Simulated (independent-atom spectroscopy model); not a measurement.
X-ray reflectivity of CaF₂ / GaAs / HfN / Be / SrTiO₃

Simulated: specular X-ray reflectivity by Parratt recursion with Névot-Croce roughness and Henke factors; no beam divergence or background; θ is the grazing angle of incidence, not 2θ. Photon energy 8047.8 eV; layers from the top.

| layer | density (g/cm³) | thickness (nm) | roughness of its top (nm) |
| --- | --- | --- | --- |
| CaF₂ | 3.08 | 5.21 | 0.28 |
| GaAs | 4.75 | 1.84 | 0.61 |
| HfN | 12.32 | 9.49 | 0.37 |
| Be | 1.82 | 3.33 | 0.12 |
| SrTiO₃ | 5.12 | substrate | 0.5 |

| θ (°) | log₁₀ R |
| --- | --- |
| 0.1 | -0.01 |
| 0.15 | -0.02 |
| 0.2 | -0.03 |
| 0.25 | -0.04 |
| 0.3 | -0.07 |
| 0.35 | -0.15 |
| 0.4 | -0.27 |
| 0.45 | -0.46 |
| 0.5 | -0.66 |
| 0.55 | -0.95 |
| 0.6 | -1.59 |
| 0.65 | -3.53 |
| 0.7 | -1.76 |
| 0.75 | -1.54 |
| 0.8 | -1.66 |
| 0.85 | -2.02 |
| 0.9 | -2.58 |
| 0.95 | -2.90 |
| 1 | -2.98 |
| 1.05 | -3.31 |
| 1.1 | -3.36 |
| 1.15 | -2.96 |
| 1.2 | -2.76 |
| 1.25 | -2.76 |
| 1.3 | -2.93 |
| 1.35 | -3.32 |
| 1.4 | -4.16 |
| 1.45 | -4.58 |
| 1.5 | -3.81 |
| 1.55 | -3.66 |
| 1.6 | -3.70 |
| 1.65 | -3.64 |
| 1.7 | -3.44 |
| 1.75 | -3.34 |
| 1.8 | -3.43 |
| 1.85 | -3.80 |
| 1.9 | -4.66 |
| 1.95 | -4.29 |
| 2 | -3.80 |
| 2.05 | -3.68 |
| 2.1 | -3.78 |
| 2.15 | -3.99 |
| 2.2 | -4.12 |
| 2.25 | -4.15 |
| 2.3 | -4.25 |
| 2.35 | -4.58 |
| 2.4 | -5.11 |
| 2.45 | -4.69 |
| 2.5 | -4.30 |
| 2.55 | -4.16 |

The reflectivity stays below one half from 0.45° on. Away from its ends the grid shows 6 minima deeper than 0.02 in log₁₀ R, and log₁₀ R is -4.2 at 2.55°.
